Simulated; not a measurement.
**Question.** NiF$_{2}$ (rutile, P4_2/mnm) is relaxed with PBE in a plane-wave PAW code. What lattice parameters of the conventional cell result?

**Answer.** a = 4.720 Å, c = 3.096 Å.

These are the values of the symmetrised cell.

**Question.** Give the free coordinates with the occupied sites.

**Answer.** In one choice of origin and axes:

```json
[
 {"atom": "Ni", "site": "2a", "symmetry": "m.mm", "x": "0.0000", "y": "0.0000", "z": "0.0000"},
 {"atom": "F", "site": "4g", "symmetry": "m.2m", "x": "0.1967", "y": "0.1967", "z": "0.5000"}
]
```

**Question.** Is it a metal or does it have a gap at this level?

**Answer.** A gap of 1.34 eV, indirect.

The first step of the workflow began from a Materials Project structure, measured or hypothetical; the Crystallography Open Database files this formula in space group No. 136, but the cells were not matched. Whether it is the stable phase at ambient conditions was not checked. The PBE relaxation kept the symmetry of its start, as lowered by the spin order; its stability against distortions is not shown here. Spin order of the final state: antiferromagnetic, chosen from 5 collinear starts compared on coarse meshes (ties went to the first, and starts can fall back to one state), not a proven ground state. No Hubbard U is applied.

Potentials: the later of the program's two PAW sets.
